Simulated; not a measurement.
Polymorphs of Cs, each relaxed with plane-wave PAW PBE:

A: fcc (Cu type) (Fm-3m)
a = b = c = 7.760 Å, α = β = γ = 90.00°

```tsv
atom	site	symmetry	x	y	z
Cs	4a	m-3m	0.0000	0.0000	0.0000
```

B: simple cubic (Pm-3m)
a = b = c = 5.0415 Å, α = β = γ = 90.00°

```tsv
atom	site	symmetry	x	y	z
Cs	1a	m-3m	0.0000	0.0000	0.0000
```

### Question
Put the candidates in order of energy per atom at 0 K, lowest first, for PBE.

### Answer
A (+0 meV/atom), B (+93 meV/atom)

Constructed cells (a structure type filled with these elements, in neither database checked): B. Not the usual ambient phase: A; B. Unstable at this level: B. All cells were relaxed under the symmetry of their starts (and spin orders); stability against distortions was not tested throughout. Spin–orbit coupling is left out wherever it is not named.

Energies hold the estimated change up to a 700 eV cutoff; steps of a few meV lie near the error of the meshes.

Potentials: the later of the program's two PAW sets.
